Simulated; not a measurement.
VIr:
```
CELL_PARAMETERS angstrom
      2.71804     0.00000     0.00000
      0.00000     2.71804     0.00000
      0.00000     0.00000     3.63991
ATOMIC_POSITIONS crystal
  Ir 0.00000 0.00000 0.00000
  V  0.50000 0.50000 0.50000
```

Relaxed with PBEsol. Special points in fractions of this cell's reciprocal vectors: Γ (0.000, 0.000, 0.000); X (0.000, 0.500, 0.000); M (0.500, 0.500, 0.000); Z (0.000, 0.000, 0.500); R (0.000, 0.500, 0.500); A (0.500, 0.500, 0.500).

**Question.** List the band energies nearest the Fermi level at these points for the unnamed program at the PBEsol with spin–orbit coupling level (PAW).

**Answer.** In eV from the Fermi level; about four levels below and three above (degenerate sets whole), none deeper than 8.9 eV; points with the same levels are listed once.

```
k                    below                above
-  -----------------------  -------------------
Γ  -0.69 -0.69 -0.02 -0.02  1.20 1.20 2.54 2.54
X  -1.23 -1.23 -0.63 -0.63  0.61 0.61 1.29 1.29
M  -5.25 -5.25 -5.15 -5.15  1.78 1.78 1.84 1.84
Z  -1.15 -1.15 -1.13 -1.13  0.40 0.40 0.41 0.41
R  -0.35 -0.35 -0.32 -0.32  0.64 0.64 1.80 1.80
A  -1.46 -1.46 -0.81 -0.81  1.25 1.25 2.01 2.01
```

Space group P4/mmm (L1₀ or tetragonal B2). The workflow started from an entry of the Crystallography Open Database (COD), which files this formula under 2 space groups. Its standing as an ambient phase is unchecked. Symmetry was held in the PBEsol relaxation; whether a distortion lowers the energy is not shown. The workflow began spin-polarised and lost its moments.

Potentials: the later of the program's two PAW sets.
